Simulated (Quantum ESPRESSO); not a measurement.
Si₃N₄, space group P31c (No. 159):

```
CELL_PARAMETERS angstrom
      7.75224     0.00000     0.00000
     -3.87612     6.71364     0.00000
      0.00000     0.00000     5.61885
ATOMIC_POSITIONS crystal
  Si 0.08184 0.56959 0.19640
  Si 0.43041 0.51225 0.19640
  Si 0.48775 0.91816 0.19640
  Si 0.56959 0.08184 0.69640
  Si 0.51225 0.43041 0.69640
  Si 0.91816 0.48775 0.69640
  Si 0.91377 0.16719 0.98848
  Si 0.83281 0.74658 0.98848
  Si 0.25342 0.08623 0.98848
  Si 0.16719 0.91377 0.48848
  Si 0.74658 0.83281 0.48848
  Si 0.08623 0.25342 0.48848
  N  0.34445 0.39000 0.46907
  N  0.61000 0.95445 0.46907
  N  0.04555 0.65555 0.46907
  N  0.39000 0.34445 0.96907
  N  0.95445 0.61000 0.96907
  N  0.65555 0.04555 0.96907
  N  0.00000 0.00000 0.98901
  N  0.00000 0.00000 0.48901
  N  0.99638 0.31473 0.73485
  N  0.68527 0.68165 0.73485
  N  0.31835 0.00362 0.73485
  N  0.31473 0.99638 0.23485
  N  0.68165 0.68527 0.23485
  N  0.00362 0.31835 0.23485
  N  0.66667 0.33333 0.64075
  N  0.33333 0.66667 0.14075
```
The geometry is a computed Materials Project entry, not a measured one. It is Si3N4 in P31c; whether this form has been observed was not checked. Stability against distortions was not tested. Forces on the atoms reach 0.12 eV/Å at this level.

```json
[
 {"site": "Si1", "Wyckoff letter": "c", "site symmetry": "1"},
 {"site": "Si2", "Wyckoff letter": "c", "site symmetry": "1"},
 {"site": "N1", "Wyckoff letter": "c", "site symmetry": "1"},
 {"site": "N2", "Wyckoff letter": "a", "site symmetry": "3"},
 {"site": "N3", "Wyckoff letter": "c", "site symmetry": "1"},
 {"site": "N4", "Wyckoff letter": "b", "site symmetry": "3"}
]
```

Cores are frozen. Against all-electron runs on small test molecules, this scheme's |Vzz| missed by −6 % on Si, under 1 % on N.

**Question.** Where does symmetry force the field gradient to vanish or to be axial, and what does PBE PAW (JTH datasets; density from pw.x of a modified build of Quantum ESPRESSO, gradients reconstructed from it by a script) give?

**Answer.** 
| site | by symmetry | Vzz (a.u.) | η_Q |
|---|---|---|---|
| Si1 | η is free | -0.143 | 0.83 |
| Si2 | η is free | 0.088 | 0.66 |
| N1 | η is free | -0.447 | 0.10 |
| N2 | axial, η = 0 (an axis of order 3 or more) | -0.544 | 0.00 |
| N3 | η is free | -0.430 | 0.12 |
| N4 | axial, η = 0 (an axis of order 3 or more) | -0.370 | 0.00 |
